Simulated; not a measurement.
Input:

Mn5Ge3:
```yaml
crystal:
  lattice:
    - [7.19117, 0.00000, 0.00000]
    - [-3.59559, 6.22774, 0.00000]
    - [0.00000, 0.00000, 5.00007]
  atoms:
    - { symbol: Mn, position: [0.24126, 0.24126, 0.75000] }
    - { symbol: Mn, position: [0.75874, 0.75874, 0.25000] }
    - { symbol: Mn, position: [0.00000, 0.24126, 0.25000] }
    - { symbol: Mn, position: [0.00000, 0.75874, 0.75000] }
    - { symbol: Mn, position: [0.75874, 0.00000, 0.75000] }
    - { symbol: Mn, position: [0.24126, 0.00000, 0.25000] }
    - { symbol: Mn, position: [0.33333, 0.66667, 0.00000] }
    - { symbol: Mn, position: [0.66667, 0.33333, 0.00000] }
    - { symbol: Mn, position: [0.66667, 0.33333, 0.50000] }
    - { symbol: Mn, position: [0.33333, 0.66667, 0.50000] }
    - { symbol: Ge, position: [0.60516, 0.00000, 0.25000] }
    - { symbol: Ge, position: [0.39484, 0.00000, 0.75000] }
    - { symbol: Ge, position: [0.60516, 0.60516, 0.75000] }
    - { symbol: Ge, position: [0.39484, 0.39484, 0.25000] }
    - { symbol: Ge, position: [0.00000, 0.60516, 0.25000] }
    - { symbol: Ge, position: [0.00000, 0.39484, 0.75000] }
```
The run is spin-polarised, in the one order tried: ferromagnetic.

This is the r²SCAN-relaxed structure.

Task: All from r²SCAN (plane waves, PAW), unless another level is named. Predict the Bader charges.

Result: Mn +0.39 to +0.54, Ge -0.80 e.

Space group P6_3/mcm. The workflow started from a Materials Project entry (that database holds measured and hypothetical structures alike); the Crystallography Open Database copy checked does not list it. Whether it is the stable phase at ambient conditions was not checked. Symmetry was held in the r²SCAN relaxation; its stability against distortions is not shown here. The final state is ferromagnetic, the only order run, not a proven ground state. Other orbital occupations within this spin state were not tried. For itinerant 3d metals, meta-GGAs of the SCAN family and hybrids are commonly reported to give too large moments.

Potentials: the later of the program's two PAW sets.
